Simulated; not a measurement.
Screening note. A room-temperature photon detector needs heavy atoms to stop the photon, a gap wide enough for low dark current and narrow enough for many carriers.

CdTe serves as the reference. Photon energy 122 keV. Assumed: pair-creation energy 2.8 E_g + 0.6 eV (Klein's empirical rule), Fano factor 0.1, photoelectric stopping ∝ Z⁴ per atom, which holds roughly here since the photon lies above the K edge of every element up to Bi. The spin–orbit shift found at the semilocal level is added to the hybrid gap.

Methods, by column: HSE06 gap: HSE06 on the r²SCAN cell, no spin–orbit coupling; spin–orbit shift: r²SCAN, with minus without spin–orbit coupling; Z_eff: fourth root of the mean Z⁴ of the formula; volume per atom: r²SCAN, relaxed cell. The D4 dispersion term is added in values of the rows Tl2SnCl6 (Fm-3m, cF36), BiOCl (P4/nmm, tP6).

Runs started from generated or typed cells of the structure named: CdTe. Whether these are the forms stable at ambient conditions was not checked: LaSF (P4/nmm, tP6); Tl2SnCl6 (Fm-3m, cF36); BaHI (P4/nmm, tP6); BiOCl (P4/nmm, tP6). Spin–orbit coupling is left out unless named.

Working rules: gap = HSE06 + shift; w = 2.8 E_g + 0.6 eV; pairs = photon energy/w; width = 2.355 √(F w E); stopping per length ∝ Z_eff⁴/V.

```
crystal                        HSE06 gap (eV)  spin–orbit shift (eV)  Z_eff  V (Å³/atom)  gap estimate (eV)  pair energy (eV)  pairs  Fano-limited width (eV)  stopping (relative)
-----------------------------  --------------  ---------------------  -----  -----------  -----------------  ----------------  -----  -----------------------  -------------------
LaSF (P4/nmm, tP6)                       2.41                  −0.03   43.4        19.10                [?]               [?]    [?]                      [?]                  [?]
CdTe (zinc blende), reference            1.51                  −0.26   50.1        35.25              1.250             4.100  29800                      527                 1.00
Tl2SnCl6 (Fm-3m, cF36)                   3.55                  −0.01   56.7        27.19                [?]               [?]    [?]                      [?]                  [?]
BaHI (P4/nmm, tP6)                       3.66                  −0.10   49.3        29.28                [?]               [?]    [?]                      [?]                  [?]
BiOCl (P4/nmm, tP6)                      3.57                  −0.34   63.1        18.72              3.230             9.644  12700                      808                  4.7
```

**Question.** Complete the blanks.

**Answer.** 
- LaSF (P4/nmm, tP6): E_g = 2.41 + (−0.03) = 2.380 eV; w = 2.8 × 2.380 + 0.6 = 7.264 eV; pairs: 122000/7.264 = 16800; Fano-limited width: 2.355 × √(0.1 × 7.264 × 122000) = 701 eV; relative stopping: (43.4/50.1)⁴ × 35.25/19.10 = 1.04.
- BaHI (P4/nmm, tP6): E_g = 3.66 + (−0.10) = 3.560 eV; w = 2.8 × 3.560 + 0.6 = 10.568 eV; pairs: 122000/10.568 = 11500; Fano-limited width: 2.355 × √(0.1 × 10.568 × 122000) = 846 eV; relative stopping: (49.3/50.1)⁴ × 35.25/29.28 = 1.13.
- Tl2SnCl6 (Fm-3m, cF36): E_g = 3.55 + (−0.01) = 3.540 eV; w = 2.8 × 3.540 + 0.6 = 10.512 eV; pairs: 122000/10.512 = 11600; Fano-limited width: 2.355 × √(0.1 × 10.512 × 122000) = 843 eV; relative stopping: (56.7/50.1)⁴ × 35.25/27.19 = 2.1.

Ranking by relative stopping, highest first: BiOCl (P4/nmm, tP6) (4.7 ± 0.94), Tl2SnCl6 (Fm-3m, cF36) (2.1 ± 0.42), BaHI (P4/nmm, tP6) (1.13 ± 0.23) ≈ LaSF (P4/nmm, tP6) (1.04 ± 0.21) ≈ CdTe (1.00 ± 0.20). The ± follows from allowances picked for this note (volume per atom 1 %, 20 % for the model), carried to first order and added in quadrature, each row's own inputs moving alone; ≈ joins neighbours closer than their two ± added in quadrature. 2 of the 4 others clearly beat the reference on this figure.

Only gap estimates over 1.2 eV were drawn, for low dark current. Only the photoelectric part is compared; Compton scattering adds to the stopping, most in the lighter rows, and below a K edge the order can change altogether. Trapping and ion migration, which decide whether charge is collected, are not computed. Where several phases of a formula are at hand, those over 0.1 eV/atom above the lowest were not drawn (by r²SCAN where it compared them, else by the largest value; a layered or molecular lowest phase counts only with a dispersion term); other phases could lie lower still. The rows are a sample and no shortlist: familiar crystals first, some related and some not, whatever their agreement with measurement; tables with many equal figures were not kept. Limits of the draw: gap of 1.2 to 4 eV, Z_eff over 30, shift under 0.8 eV; no phases known only at other temperatures or pressures; no unfamiliar magnets, and cubic perovskites only if shown or known to be stable. As a rule kept out of such tables: 4f compounds, open-shell compounds run without a Hubbard term, cells found unstable in the tests at hand, cells close to a higher symmetry, and runs set to a pressure or over 12 % in volume from the crystal's fullest run.
